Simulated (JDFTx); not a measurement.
An input for JDFTx (a modified build) (VPt2(011), CANDLE, water, 0.5 M NaCl; bohr, hartree) and the course of its log:

```
lattice \
  5.1442502510 -2.5721251255 0.0000000000 \
  0.0000000000 8.6864607079 0.0000000000 \
  0.0000000000 0.0000000000 43.2747282539
coords-type Lattice
ion Pt 0.3940317150 0.7880634303 -0.0999270370 0
ion Pt 0.1277316857 0.2554633718 -0.0513240220 0
ion Pt 0.5653143782 0.1306287568 0.0513240220 0
ion Pt 0.2990143490 0.5980286983 0.0999270370 0
ion V 0.6713948106 0.3427896215 -0.1432950347 0
ion V 0.8465230320 0.6930460643 0.0000000000 0
ion V 0.0216512534 0.0433025071 0.1432950347 0
ion-species pseudo/pt_pbe_v1.4.upf
ion-species pseudo/v_pbe_v1.4.upf
elec-cutoff 20 100
elec-ex-corr gga-PBE
coulomb-interaction Slab 001
coulomb-truncation-embed 0 0 0
kpoint-folding 8 8 1
elec-smearing Fermi 0.01
elec-n-bands 66
target-mu -0.108043
electronic-scf nIterations 100 energyDiffThreshold 1e-07
fluid LinearPCM
pcm-variant CANDLE
fluid-solvent H2O
fluid-cation Na+ 0.5
fluid-anion Cl- 0.5
fluid-minimize nIterations 400 knormThreshold 1e-12
wavefunction read f0.wfns
elec-initial-eigenvals f0.eigenvals
elec-initial-fillings read f0.fillings
fluid-initial-state f0.fluidState
dump-name f0_u0.$VAR
dump End State Ecomponents EigStats BandEigs Forces ElecDensity IonicPositions Fillings Kpoints Dtot FluidDebug BoundCharge FluidDensity
```

```
[one cycle in 5 is shown, and the last three; fluid-solver lines are left out]
	FillingsUpdate:  mu: -0.108043000  nElectrons: 105.820025
SCF: Cycle:  0   G: -558.704618085978041   dG: +1.178e+00   |Residual|: 2.477e-01   |deigs|: 2.107e-06
	FillingsUpdate:  mu: -0.108043000  nElectrons: 104.114477
SCF: Cycle:  5   G: -559.770162224693877   dG: +1.543e-02   |Residual|: 8.853e-02   |deigs|: 8.124e-04
	FillingsUpdate:  mu: -0.108043000  nElectrons: 107.915602
SCF: Cycle: 10   G: -555.995553172241102   dG: +1.289e+00   |Residual|: 4.454e-01   |deigs|: 2.872e-03
	FillingsUpdate:  mu: -0.108043000  nElectrons: 105.629568
SCF: Cycle: 15   G: -558.751818241009801   dG: -1.477e+00   |Residual|: 2.491e-01   |deigs|: 5.189e-03
	FillingsUpdate:  mu: -0.108043000  nElectrons: 103.444096
SCF: Cycle: 20   G: -559.858667773633329   dG: -5.863e-02   |Residual|: 5.676e-02   |deigs|: 1.359e-03
	FillingsUpdate:  mu: -0.108043000  nElectrons: 103.116974
SCF: Cycle: 25   G: -559.881379079348790   dG: -3.978e-02   |Residual|: 1.724e-02   |deigs|: 2.189e-03
	FillingsUpdate:  mu: -0.108043000  nElectrons: 103.882038
SCF: Cycle: 30   G: -559.768034144492731   dG: +1.106e-01   |Residual|: 8.295e-02   |deigs|: 3.427e-03
	FillingsUpdate:  mu: -0.108043000  nElectrons: 102.652694
SCF: Cycle: 35   G: -559.872192560728081   dG: -1.970e-02   |Residual|: 3.297e-02   |deigs|: 2.167e-03
	FillingsUpdate:  mu: -0.108043000  nElectrons: 102.356613
SCF: Cycle: 40   G: -559.819602031486625   dG: -7.977e-02   |Residual|: 5.223e-02   |deigs|: 1.137e-03
	FillingsUpdate:  mu: -0.108043000  nElectrons: 103.376772
SCF: Cycle: 45   G: -559.875803977836767   dG: -1.996e-01   |Residual|: 2.468e-02   |deigs|: 5.166e-03
	FillingsUpdate:  mu: -0.108043000  nElectrons: 103.995460
SCF: Cycle: 50   G: -559.735689162455628   dG: +1.347e-01   |Residual|: 8.831e-02   |deigs|: 5.128e-03
	FillingsUpdate:  mu: -0.108043000  nElectrons: 105.279092
SCF: Cycle: 55   G: -558.909614385186956   dG: +6.284e-01   |Residual|: 2.133e-01   |deigs|: 4.201e-03
	FillingsUpdate:  mu: -0.108043000  nElectrons: 97.827993
SCF: Cycle: 60   G: -554.221071391293435   dG: -1.526e+00   |Residual|: 4.410e-01   |deigs|: 3.375e-03
	FillingsUpdate:  mu: -0.108043000  nElectrons: 100.184249
SCF: Cycle: 65   G: -558.192578570084379   dG: -4.345e-01   |Residual|: 2.391e-01   |deigs|: 1.590e-03
	FillingsUpdate:  mu: -0.108043000  nElectrons: 103.970005
SCF: Cycle: 70   G: -559.774168401192583   dG: -5.515e-02   |Residual|: 7.627e-02   |deigs|: 9.267e-04
	FillingsUpdate:  mu: -0.108043000  nElectrons: 103.074940
SCF: Cycle: 75   G: -559.881659503384071   dG: -5.862e-04   |Residual|: 1.487e-02   |deigs|: 4.584e-04
	FillingsUpdate:  mu: -0.108043000  nElectrons: 103.140402
SCF: Cycle: 80   G: -559.874169427325228   dG: -4.243e-01   |Residual|: 2.380e-02   |deigs|: 5.801e-03
	FillingsUpdate:  mu: -0.108043000  nElectrons: 102.673485
SCF: Cycle: 85   G: -559.867164741571401   dG: +1.036e-02   |Residual|: 3.371e-02   |deigs|: 1.345e-03
	FillingsUpdate:  mu: -0.108043000  nElectrons: 103.558392
SCF: Cycle: 90   G: -559.847744629149815   dG: -2.995e-01   |Residual|: 4.361e-02   |deigs|: 3.723e-03
	FillingsUpdate:  mu: -0.108043000  nElectrons: 104.987745
SCF: Cycle: 95   G: -559.186576512398801   dG: -1.648e-01   |Residual|: 1.758e-01   |deigs|: 8.907e-04
	FillingsUpdate:  mu: -0.108043000  nElectrons: 105.463041
SCF: Cycle: 97   G: -558.800892242677151   dG: +3.811e-01   |Residual|: 2.248e-01   |deigs|: 1.850e-03
	FillingsUpdate:  mu: -0.108043000  nElectrons: 106.049519
SCF: Cycle: 98   G: -558.281595273357198   dG: +5.193e-01   |Residual|: 2.790e-01   |deigs|: 1.897e-03
	FillingsUpdate:  mu: -0.108043000  nElectrons: 106.177252
SCF: Cycle: 99   G: -558.191837664481795   dG: +8.976e-02   |Residual|: 2.893e-01   |deigs|: 3.470e-04
SCF: None of the convergence criteria satisfied after 100 iterations.
IonicMinimize: Iter:   0  G: -558.191837664481795  |grad|_K:  0.000e+00
IonicMinimize: Converged (|grad|_K<1.000000e-04).
```

This run gave no converged result. The electronic loop ended without meeting its threshold, so the last energy, electron count and forces aren't results.
